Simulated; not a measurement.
**How far is this AlB2N3 from the hull?**

The calculation used an electronic-structure code, DFT PBE, scalar-relativistic, plane waves, PAW. All cells share a 420 eV cutoff and Γ-centred k meshes spaced at most about 0.3 Å⁻¹ (2π included). No spin polarisation.

Energies over the elements count from the elements' standard structures at the same level (N₂ as a molecule), with no fitted energy shifts.

Temperature and zero-point effects are left out. Weakly bound directions are ill-defined at this level, which has no dispersion term (AlB2N3 Cmcm, BN P6_3/mmc).

The competitors are the elements and 6 reference phases of this chemical system (from databases or known types, among them AlBN2, AlN, B13N2, BN), relaxed at the same level; other known phases may be missing.

The candidate was reached from: B/Al ordered on a cell of BN.

```yaml
crystal:
  lattice:
    - [4.07521, -2.35278, 0.00000]
    - [4.07521, 2.35278, 0.00000]
    - [0.00000, 0.00000, 6.76736]
  atoms:
    - { symbol: Al, position: [0.81563, 0.18437, 0.75000] }
    - { symbol: Al, position: [0.18437, 0.81563, 0.25000] }
    - { symbol: B, position: [0.15032, 0.51444, 0.75000] }
    - { symbol: B, position: [0.48556, 0.84968, 0.75000] }
    - { symbol: B, position: [0.51444, 0.15032, 0.25000] }
    - { symbol: B, position: [0.84968, 0.48556, 0.25000] }
    - { symbol: N, position: [0.18261, 0.43529, 0.25000] }
    - { symbol: N, position: [0.80124, 0.19876, 0.25000] }
    - { symbol: N, position: [0.56471, 0.81739, 0.25000] }
    - { symbol: N, position: [0.43529, 0.18261, 0.75000] }
    - { symbol: N, position: [0.19876, 0.80124, 0.75000] }
    - { symbol: N, position: [0.81739, 0.56471, 0.75000] }
```

Task: Into what would it decompose?

Result: Its formation energy is -1.007 eV/atom. The lowest competing mixture at this composition is this:

| phase | space group | source | share of atoms | ΔE_f (eV/atom) |
| --- | --- | --- | --- | --- |
| AlN | P6_3mc (No. 186) | COD | 0.3333 | -1.368 |
| BN | P6_3/mmc (No. 194) | Materials Project | 0.6667 | -1.252 |

The mixture lies at -1.291 eV/atom, and the candidate lies 0.28 eV/atom above it. The candidate matches no cell in the subsets of the Crystallography Open Database and the Materials Project at hand. A phase this far over the hull is unlikely to be made. Shaken at random and relaxed again it fell by 50 meV/atom, so it probably isn't a firm minimum.
